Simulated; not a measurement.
Task: Each is relaxed and computed with plane-wave PAW PBE. Which is the only metal?
(A) Ge3N4, P6_3/m (Ge on 6h, N on 2c, N on 6h)
(B) SiGe, Cm (Pearson symbol mS32)
(C) Si3Ge, P-4m2 (Si on 2g, Si on 1a, Ge on 1c)
(D) V3Ge, Fm-3m (Ge on 4a, V on 4b, V on 8c)

Result: D, V3Ge, Fm-3m (Ge on 4a, V on 4b, V on 8c). V3Ge: metal; Si3Ge: gap 0.39 eV (indirect); SiGe: gap 0.39 eV (direct); Ge3N4: gap 1.81 eV (direct). Spin orders computed, not proven ground states: V3Ge, Fm-3m (Ge on 4a, V on 4b, V on 8c) ferrimagnetic. Constructed cells (a structure type filled with these elements, in neither database checked): V3Ge, Fm-3m (Ge on 4a, V on 4b, V on 8c). Typed or built starts, not in the databases checked: Si3Ge, P-4m2 (Si on 2g, Si on 1a, Ge on 1c); SiGe, Cm (Pearson symbol mS32). All cells were relaxed under the symmetry of their starts (and spin orders); stability against distortions was not tested throughout. Scalar-relativistic: spin–orbit coupling is off unless named, which matters more the heavier the elements.

Potentials: the earlier of the program's two PAW sets.
